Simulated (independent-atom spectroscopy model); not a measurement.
## BaP₃: photon attenuation

Material: BaP₃, density 3.789 g/cm³ (from a DFT-relaxed cell). Computed as the mass-weighted sum of elemental attenuation coefficients from the Elam tables.

```
hν (keV)  μ/ρ (cm²/g)  half-value layer (mm)  photo (%)  coherent (%)  incoherent (%)
       5        259.4                0.00705       98.6           1.3             0.0
   8.048        226.2                0.00809       98.9           1.1             0.0
    13.1        61.58                 0.0297       97.4           2.4             0.1
   17.48        28.30                 0.0646       95.8           3.8             0.4
      20        19.68                 0.0929       94.8           4.7             0.5
      80        2.458                  0.744       90.5           4.5             5.0
   122.1       0.8450                   2.16       80.0           6.2            13.7
     310       0.1491                   12.3       33.0           6.3            60.7
     511      0.09198                   19.9       14.5           3.9            81.6
     650      0.07754                   23.6        9.7           2.9            87.4
```
